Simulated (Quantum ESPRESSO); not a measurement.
```cif
data_Al3GaN4
_chemical_formula_sum 'N4 Al3 Ga1'
_space_group_name_H-M_alt 'Pm'
_space_group_IT_number 6
_space_group_name_Hall 'P -2y'
_cell_length_a 5.04350
_cell_length_b 3.13010
_cell_length_c 5.41786
_cell_angle_alpha 90.000
_cell_angle_beta 90.040
_cell_angle_gamma 90.000
loop_
_atom_site_label
_atom_site_type_symbol
_atom_site_symmetry_multiplicity
_atom_site_Wyckoff_symbol
_atom_site_fract_x
_atom_site_fract_y
_atom_site_fract_z
_atom_site_occupancy
N1 N 1 a 0.11113 0.00000 0.66634 1
N2 N 1 b 0.12251 0.50000 0.16721 1
N3 N 1 b 0.62511 0.50000 0.84026 1
N4 N 1 a 0.62317 0.00000 0.32623 1
Al1 Al 1 b 0.50021 0.50000 0.16739 1
Al2 Al 1 b 0.00095 0.50000 0.83490 1
Al3 Al 1 a 0.00105 0.00000 0.33164 1
Ga1 Ga 1 a 0.49946 0.00000 0.66622 1
```

Cell and atoms were relaxed with PBEsol from Materials Project entry mp-1228436, within its symmetry.

### Question
What does norm-conserving PBE (Quantum ESPRESSO, 84 Ry, without SOC) give for the electronic structure near the Fermi level?

### Answer
The PBE gap is direct, 3.57 eV at Γ. Spin-orbit splittings are left out.

The structure is a Materials Project entry; no match was found in the copy of COD used, and its stability was not checked.
